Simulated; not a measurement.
Here is the system:

Cr:
```
Cr
1.0
    2.86579     0.00000     0.00000
    0.00000     2.86579     0.00000
    0.00000     0.00000     2.86579
Cr
2
Direct
  0.00000   0.00000   0.00000
  0.50000   0.50000   0.50000
```
The run is spin-polarised.

This is the PBE-relaxed structure.

Problem. All from PBE in a plane-wave PAW code, unless another level is named. Estimate the magnetic order.

Solution. antiferromagnetic.

Space group Im-3m (bcc (W type)). The PBE relaxation kept the symmetry of its start, as lowered by the spin order. Magnetic state: antiferromagnetic, chosen from 4 collinear starts compared on coarse meshes (ties went to the first, and starts can fall back to one state), not a proven ground state. Textbook magnetic order: a spin-density-wave antiferromagnet.

Potentials: the later of the program's two PAW sets.
